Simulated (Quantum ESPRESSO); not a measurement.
SiO2, space group I-42d (No. 122):

```
CELL_PARAMETERS angstrom
     -2.45252     2.45252     3.72878
      2.45252    -2.45252     3.72878
      2.45252     2.45252    -3.72878
ATOMIC_POSITIONS crystal
  Si 0.00000 0.00000 0.00000
  Si 0.75000 0.25000 0.50000
  O  0.37500 0.22758 0.35258
  O  0.77242 0.12500 0.14742
  O  0.87500 0.02242 0.64742
  O  0.97758 0.62500 0.85258
```
The cell was made here from a computed Materials Project entry: strained by +2 % along the unique axis and by -1 % across it, atoms relaxed (PBE without dispersion, pw.x of a modified build of Quantum ESPRESSO, symmetry kept). The parent is SiO2 in I-42d; whether this form has been observed was not checked. Stability against distortions was not tested.

| site | Wyckoff letter | site symmetry |
|---|---|---|
| Si | a | -4 |
| O | d | 2 |

Cores are frozen. Against all-electron runs on small test molecules, this scheme's |Vzz| missed by −6 % on Si, −2 to +6 % on O.

### Question
Where does symmetry force the field gradient to vanish or to be axial, and what does the PAW reconstruction of the field gradient on a scalar-relativistic PBE ground state (Quantum ESPRESSO, JTH datasets) give?

### Answer
```tsv
site	by symmetry	Vzz (a.u.)	η_Q
Si	axial, η = 0 (an axis of order 3 or more)	-0.042	0.00
O	η is free	0.943	0.24
```
